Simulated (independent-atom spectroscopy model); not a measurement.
# X-ray reflectivity of MgF₂ / Co / GaN

Calculated: specular X-ray reflectivity by Parratt recursion with Névot-Croce roughness and Henke factors; no beam divergence or background; θ is the grazing angle of incidence, not 2θ. Photon energy 8047.8 eV; layers from the top.

```
layer  density (g/cm³)  thickness (nm)  roughness of its top (nm)
 MgF₂                3            38.7                       0.85
   Co             8.75            16.2                       0.92
  GaN             6.15       substrate                       0.33
```

(θ (°), log₁₀ R): (0.070, 0.00), (0.090, 0.00), (0.110, 0.00), (0.130, -0.01), (0.150, -0.01), (0.170, -0.01), (0.190, -0.01), (0.210, -0.01), (0.230, -0.02), (0.250, -0.05), (0.270, -0.49), (0.290, -0.12), (0.310, -0.29), (0.330, -0.33), (0.350, -0.25), (0.370, -0.41), (0.390, -0.73), (0.410, -0.69), (0.430, -0.80), (0.450, -1.27), (0.470, -2.15), (0.490, -2.08), (0.510, -1.64), (0.530, -1.50), (0.550, -1.71), (0.570, -2.20), (0.590, -2.08), (0.610, -1.90), (0.630, -2.08), (0.650, -2.65), (0.670, -3.89), (0.690, -3.85), (0.710, -2.87), (0.730, -2.47), (0.750, -2.44), (0.770, -2.78), (0.790, -3.13), (0.810, -2.75), (0.830, -2.64), (0.850, -2.90), (0.870, -3.70), (0.890, -4.86), (0.910, -4.04), (0.930, -3.84), (0.950, -3.42), (0.970, -3.27), (0.990, -3.50), (1.010, -3.89), (1.030, -3.47), (1.050, -3.25), (1.070, -3.40), (1.090, -3.97), (1.110, -4.53), (1.130, -4.11), (1.150, -4.26), (1.170, -4.71), (1.190, -4.28), (1.210, -4.19), (1.230, -4.58), (1.250, -4.41)

The reflectivity stays below one half from 0.37° on. Away from its ends the grid shows 12 minima deeper than 0.02 in log₁₀ R, and log₁₀ R is -4.4 at 1.25°.
